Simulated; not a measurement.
# Is this Co4Ru stable against decomposition?

Computed with DFT PBE, scalar-relativistic, plane waves, PAW. All cells share a 420 eV cutoff and Γ-centred k meshes spaced at most about 0.3 Å⁻¹ (about 0.25 or finer for metals, 2π included). Spin is collinear.

Energies over the elements count from the elements' standard structures at the same level, with no fitted energy shifts.

Temperature and zero-point effects are left out. The magnetic state reached may not be the lowest.

The competitors are the elements and 1 reference phase of this chemical system (from databases or known types: CoRu), relaxed at the same level; other known phases may be missing.

The candidate was reached from: Co and Ru ordered on fcc sites.

```
Co Ru
1.0
    -2.82548    2.82548    1.77683
     2.82548   -2.82548    1.77683
     2.82548    2.82548   -1.77683
Co Ru
4 1
Direct
  0.39992 0.19640 0.59632
  0.80360 0.39992 0.20352
  0.19640 0.60008 0.79648
  0.60008 0.80360 0.40368
  0.00000 0.00000 0.00000
```

Question: Into what would it decompose?

Answer: Its formation energy is 0.132 eV/atom. The lowest competing mixture at this composition is this:

```
phase  space group   source  share of atoms  ΔE_f (eV/atom)
   Co            -  element          0.8000         -0.0005
   Ru            -  element          0.2000           0.000
```

The lowest database cell of Co (-0.0005) lies slightly below the reference, hence the non-zero entry.

The mixture lies at 0.000 eV/atom, and the candidate lies 132 meV/atom above it. The candidate matches no cell in the subsets of the Crystallography Open Database and the Materials Project at hand. It is metastable at best. Whether it is a true minimum wasn't tested by phonons. It carries parallel moments up to 1.3 μB.
